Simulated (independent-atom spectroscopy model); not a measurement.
X-ray reflectivity of InSb / GaP / Sn / Sc / Si

Simulated: specular X-ray reflectivity by Parratt recursion with Névot-Croce roughness and Henke factors; no beam divergence or background; θ is the grazing angle of incidence, not 2θ. Photon energy 10000 eV; layers from the top.

```csv
layer,density (g/cm³),thickness (nm),roughness of its top (nm)
InSb,5.75,2.82,0.55
GaP,4.09,4.7,0.32
Sn,7.06,4.01,0.32
Sc,2.85,11,0.12
Si,2.33,substrate,0.12
```

```
θ (°)  log₁₀ R
 0.09    -0.02
 0.13    -0.03
 0.17    -0.05
 0.21    -0.14
 0.25    -0.36
 0.29    -0.79
 0.33    -1.55
 0.37    -2.61
 0.41    -1.68
 0.45    -1.48
 0.49    -1.51
 0.53    -1.65
 0.57    -1.88
 0.61    -2.24
 0.65    -2.90
 0.69    -4.63
 0.73    -3.24
 0.77    -2.96
 0.81    -2.95
 0.85    -3.05
 0.89    -3.26
 0.93    -3.66
 0.97    -4.17
 1.01    -3.82
 1.05    -3.55
 1.09    -3.52
 1.13    -3.65
 1.17    -3.87
 1.21    -4.11
 1.25    -4.23
 1.29    -4.09
 1.33    -3.93
 1.37    -3.90
 1.41    -4.00
 1.45    -4.18
 1.49    -4.44
 1.53    -4.78
 1.57    -5.03
 1.61    -4.84
 1.65    -4.66
 1.69    -4.67
 1.73    -4.87
 1.77    -5.21
 1.81    -5.77
 1.85    -7.31
 1.89    -5.59
 1.93    -5.02
 1.97    -4.79
 2.01    -4.75
 2.05    -4.84
```

The reflectivity stays below one half from 0.25° on. Away from its ends the grid shows 6 minima deeper than 0.02 in log₁₀ R, and log₁₀ R is -4.8 at 2.05°. Above the critical angle this step would barely resolve the fastest fringes.
